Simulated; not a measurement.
With DFT-r²SCAN with PAW potentials, Ti2N in the anti-rutile structure (P4_2/mnm) relaxes to a = 4.935 Å, c = 3.023 Å. N has 6 nearest neighbours from 2.07 Å (octahedral). Against the elements it lies at -1.45 eV/atom, with no fitted shifts.

Electronic character: metallic (no gap).

The first step of the workflow began from a Materials Project structure, measured or hypothetical; the Crystallography Open Database files this formula in space group No. 136, but the cells were not matched. Its standing as an ambient phase is unchecked. Symmetry was held in the r²SCAN relaxation; its stability against distortions is not shown here. No spin polarisation was allowed. The references are the lowest solids computed at this level, not always the standard phases (solids in place of the gases).

Potentials: the later of the program's two PAW sets.
